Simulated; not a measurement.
# Sb vacancy in La2Sb

Computed with a plane-wave PAW code (scalar-relativistic, PAW set soft_2): PBE, no spin polarisation, 420 eV cutoff, k-mesh 3×3×3.

The relaxed host crystal (no gap at this level of theory):

```yaml
crystal:
  lattice:
    - [-2.32819, 2.32819, 9.11837]
    - [2.32819, -2.32819, 9.11837]
    - [2.32819, 2.32819, -9.11837]
  atoms:
    - { symbol: La, position: [0.50000, 0.00000, 0.50000] }
    - { symbol: La, position: [0.00000, 0.50000, 0.50000] }
    - { symbol: La, position: [0.32099, 0.32099, 0.00000] }
    - { symbol: La, position: [0.67901, 0.67901, 0.00000] }
    - { symbol: Sb, position: [0.13778, 0.13778, 0.00000] }
    - { symbol: Sb, position: [0.86222, 0.86222, 0.00000] }
```

Supercell of 30 atoms, rows of the matrix [[-2,1,-1],[1,2,3],[1,-1,-1]] times the cell vectors; Sb vacancy at (0.138, 0.138, 0.000) in fractions of the cell above. Atoms are relaxed at the host's cell, from a start shaken by 0.05 Å near the defect.

Distances from the empty Sb site (Å), by shell of the perfect crystal:

```csv
shell,perfect crystal,"relaxed, charge 0"
5 La,3.37 (3.34 to 3.38),3.39 (3.29 to 3.42)
4 La,3.43,3.45
```

| charge | gap of the cell on the mesh (eV) |
| --- | --- |
| 0 | 0.00 |

Formation energy of the neutral defect: 4.12 eV, taking atoms from and to the elements' standard states (no corrections for gases), so it belongs to those chemical potentials alone.

Relaxed cell at charge 0:

```
La2Sb V_Sb charge 0
1.0
     4.6564   -9.3128    0.0000
     9.3128    4.6564    0.0000
    -6.9846    2.3282    9.1184
La Sb
20 9
Direct
  0.2029 0.8998 0.9991
  0.3978 0.2996 0.0000
  0.6006 0.6968 0.9992
  0.7972 0.0985 0.9999
  0.0008 0.5011 0.0007
  0.8990 0.7964 0.9995
  0.0981 0.2026 0.9997
  0.3002 0.6013 0.9997
  0.5013 0.9986 0.0008
  0.7000 0.3969 0.9998
  0.9208 0.5208 0.6423
  0.1207 0.9208 0.6425
  0.3177 0.3171 0.6361
  0.5216 0.7204 0.6422
  0.7210 0.1202 0.6426
  0.6792 0.6785 0.3588
  0.8753 0.0765 0.3581
  0.0771 0.4822 0.3581
  0.2805 0.8751 0.3582
  0.4821 0.2792 0.3576
  0.3375 0.5370 0.2768
  0.5378 0.9380 0.2770
  0.7386 0.3369 0.2766
  0.9386 0.7383 0.2767
  0.8630 0.8625 0.7265
  0.0623 0.2622 0.7240
  0.2626 0.6605 0.7237
  0.4611 0.0620 0.7243
  0.6609 0.4602 0.7237
```

Caveats: small supercell, so energies and levels can be off by tenths of an eV; one random start near the defect, so other minima are possible.

Wall times, where recorded: PBE single point (30 atoms), 20 s; PBE cell relaxation (6 atoms), 35 s; PBE relaxation (29 atoms), 4.4 min. They ran on 8 threads of AMD EPYC 7R43 (Zen 3). Launch command: `dft run input.yaml --threads 8 --pin off --max-ram 14336MiB --backend cpu --events-out ev --progress --plain --runs-dir out`. The times give a sense of scale, and aren't a controlled comparison. The machines were shared, so the times are rough. The program was a development build.
